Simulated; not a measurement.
A short materials screen. A gate insulator needs a high permittivity, so that it can be thick, and a wide gap, so that electrons tunnel poorly.

The reference row is sapphire. Target: an equivalent oxide thickness (EOT) of 1.0 nm, defined with 3.9 for SiO2. Assumed for all rows: a barrier of 0.4 times the gap and a tunnelling mass of 0.3 mₑ.

Where the numbers come from: gap: HSE06, on its own or a semilocal cell; ε₀, ε∞: PBE, linear response, mean over directions (which differ by under 30 %). The HSE06 gaps are on its own cell throughout.

Runs started from generated or typed cells of the structure named: BaHfO3 (for some of its values); La2O3 (for some of its values). Spin–orbit coupling is left out unless named; in separate runs it moves the gap by BaHfO3 −0.09 eV (r²SCAN); it moves the gap of La2O3 by under 0.05 eV; no shift is given for LaAlO3.

Working rules: thickness t = EOT × ε₀/3.9; decay constant k = 5.123 nm⁻¹ × √(m φ/eV); attenuation 2kt/ln 10 = 0.8686 k t decades.

```tsv
crystal	E_g (eV)	ε₀ (static)	ε∞	thickness (nm)	decay constant (1/nm)	attenuation (decades)
BaHfO3 (cubic perovskite)	5.18	50.8	4.67	13.03	4.039	77.7
sapphire (α-Al2O3), reference	8.16	11.0	3.27	2.821	5.069	12.4
La2O3 (P-3m1)	5.28	30.8	4.77	7.897	4.078	28.0
LaAlO3 (R-3c)	5.46	29.8	4.72	7.641	4.147	27.5
```

**Question.** One entry in the column «attenuation (decades)» was worked out wrongly. Which, and what should it be?

**Answer.** The row of BaHfO3 shows 77.7. From its own inputs, attenuation: 0.8686 × 4.039 × 13.03 = 45.7 decades. The other rows agree with the rules.

With the correction: By attenuation (highest first): BaHfO3 (45.7 ± 5.9), La2O3 (28.0 ± 3.6) ≈ LaAlO3 (27.5 ± 3.6), sapphire (12.4 ± 1.6). The ± follows from allowances picked for this note (gap 10 %, ε₀ 12 %), carried to first order and added in quadrature; ≈ joins neighbours closer than their two ± added in quadrature. On this figure 3 of 3 candidates do clearly better than the reference.

Real barriers are band offsets to the channel, which are not computed here, and gate films are mostly amorphous or polycrystalline. Soft polar modes that raise ε₀ also scatter channel carriers. HSE06 gaps come from coarse meshes and special points. Where several phases of a formula are at hand, those over 0.1 eV/atom above the lowest were not drawn (by r²SCAN where it compared them, else by the largest value; a layered or molecular lowest phase counts only with a dispersion term); other phases could lie lower still. Crystals of Pb, Bi, Tl or Hg, those whose gap spin–orbit coupling moves by over 0.3 eV, and those of Te, I or Sb with no such test at hand were not drawn. Rows were sampled with a lean to familiar crystals, related or not, whatever their agreement with measurement; tables with many equal figures were not kept. Limits of the draw: gap over 3.5 eV, ε₀ under 150; for ε, a gap over 0.5 eV at its level, values under 300, no layered crystals; no unfamiliar magnets, and cubic perovskites only if shown or known to be stable. As a rule kept out of such tables: 4f compounds, open-shell compounds run without a Hubbard term, cells found unstable in the tests at hand, cells close to a higher symmetry, and runs set to a pressure or over 12 % in volume from the crystal's fullest run.
